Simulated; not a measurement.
Lu: one input, then a changed one

Structure from Materials Project entry mp-145 (possibly hypothetical), not relaxed further.

First run: DFT, PBE, PAW with the program's default frozen-core files, fully relativistic files with spin-orbit coupling.

Command: `dft run input.yaml --threads 1 --pin off --max-ram 2048MiB --backend cpu --events-out ev --progress --plain --runs-dir out` The run took 98 s on 1 thread of Arm Neoverse V1 (shared host), peak memory 0.83 GiB.

```yaml
crystal:
  lattice:
    - [3.5180521701, 0.0, 0.0]
    - [-1.7590260851, 3.0467225512, 0.0]
    - [0.0, 0.0, 5.44608434]
  atoms:
    - { symbol: Lu, position: [0.3333333333, 0.6666666667, 0.25] }
    - { symbol: Lu, position: [0.6666666667, 0.3333333333, 0.75] }
kpoints:
  mp_grid: { grid: [12, 12, 7] }
  band_path:
    path:
      - [0.0, 0.0, 0.0]
      - [0.5, 0.0, 0.0]
      - [0.3333333333, 0.3333333333, 0.0]
      - [0.0, 0.0, 0.0]
      - [0.0, 0.0, 0.5]
      - [0.5, 0.0, 0.5]
      - [0.3333333333, 0.3333333333, 0.5]
      - [0.0, 0.0, 0.5]
      - [0.5, 0.0, 0.5]
    npoints: 5
scf:
  occupations: { method: fermi_dirac, width: 0.03 }
hamiltonian:
  xc: pbe
  pseudopotentials: { kind: paw_fr }
output:
  forces: true
  stress: true
  eigenvalues: true
  efg: { contact_densities: true }
magnetization:
  noncollinear: true
  spin_orbit: true
```

Result: converged; pressure -0.45 GPa; no gap on the k mesh; 9 SCF iterations.

The input is then changed:

```diff
@@ -34,3 +34,5 @@
   noncollinear: true
   spin_orbit: true
+basis:
+  ecutwfc: "14.7 Ry"
```

**Question.** What does the second run give?

**Answer.** It converged; energy at zero smearing +8043.3 meV/atom from the first run; pressure 3.42 GPa; no gap on the k mesh; 9 SCF iterations.
